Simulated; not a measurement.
CsGeI3:
```yaml
crystal:
  lattice:
    - [4.25243, 2.45514, 3.62020]
    - [-4.25243, 2.45514, 3.62020]
    - [0.00000, -4.91029, 3.62020]
  atoms:
    - { symbol: Cs, position: [0.59717, 0.59717, 0.59717] }
    - { symbol: Ge, position: [0.12671, 0.12671, 0.12671] }
    - { symbol: I, position: [0.09034, 0.09034, 0.58343] }
    - { symbol: I, position: [0.09034, 0.58343, 0.09034] }
    - { symbol: I, position: [0.58343, 0.09034, 0.09034] }
```

Relaxed with PBE. Special points in fractions of this cell's reciprocal vectors: Γ (0.000, 0.000, 0.000); T (0.500, 0.500, 0.500); H2 (0.527, 0.473, 0.500); H0 (0.500, -0.473, 0.473); L (0.500, 0.000, 0.000); S0 (0.487, -0.487, 0.000); S2 (0.513, 0.000, 0.487); F (0.500, 0.000, 0.500).

Q: List the band energies nearest the valence-band maximum at these points for PBE with spin–orbit coupling in a plane-wave PAW code.

A: In eV from the valence-band maximum; about four levels below and three above (degenerate sets whole), none deeper than 8.9 eV; points with the same levels are listed once.

```tsv
k	below	above
Γ	-1.14 -1.14 -1.14 -1.14	2.96 2.96 3.44 3.44
T	-0.80 -0.80 0.00 0.00	0.91 0.91 1.21 1.21
H2	-0.81 -0.81 -0.03 -0.02	0.89 0.94 1.23
L	-1.38 -1.38 -1.03 -1.03	1.71 1.71 3.94 3.94
S0	-1.07 -1.06 -0.47 -0.46	1.32 1.34 1.62
F	-1.06 -1.06 -0.46 -0.46	1.32 1.32 1.62 1.62
```

Space group R3m. The workflow started from a Materials Project entry (that database holds measured and hypothetical structures alike); the Crystallography Open Database files this formula in space group No. 160, but the cells were not matched. Whether it is the stable phase at ambient conditions was not checked. The cell was relaxed with PBE under the symmetry of its start; of distortions, only those at the zone centre were tested.

Potentials: the later of the program's two PAW sets.
